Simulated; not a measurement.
The cell whose phonons are given is a generated cell of GaNi: the first start was made by placing the elements on the sites of a structure type, and the end was not matched to a known phase here, so it may be hypothetical.

Phonons of a relaxed structure of GaNi by density-functional perturbation theory (low response-accuracy setting, no LO–TO term) at Γ and zone-boundary points with q components 0 or ½ of the primitive reciprocal vectors. Method: PBEsol (plane waves to 420 eV, PAW, scalar-relativistic). Γ-centred k-mesh 18×18×18, Fermi–Dirac smearing 0.05 eV. The values are rounded to 5 cm⁻¹; in metals and narrow-gap cells they move by 10 % and more with mesh and smearing.

```yaml
crystal:
  lattice:
    - [-1.31468, 2.03188, 2.46142]
    - [1.31468, -2.03188, 2.46142]
    - [1.31468, 2.03188, -2.46142]
  atoms:
    - { symbol: Ni, position: [0.00000, 0.00000, 0.00000] }
    - { symbol: Ga, position: [0.50000, 0.50000, 0.00000] }
```

Space group Immm (No. 71).

Is this structure dynamically stable at those wavevectors?

It is dynamically unstable: imaginary modes at T (½, ½, 0) (125i cm⁻¹).

Give the phonon wavenumbers.


| q | wavenumbers (cm⁻¹; i marks imaginary) |
|---|---|
| Γ | 0 (×3), 170, 175, 270 |
| S (½, 0, 0) | 85, 115, 120, 155, 195, 215 |
| R (0, ½, 0) | 100, 130, 165, 195, 200, 235 |
| T (½, ½, 0) | 125i, 45, 140, 180, 250, 270 |

No spin polarisation in the result. A magnetic state may lie lower.
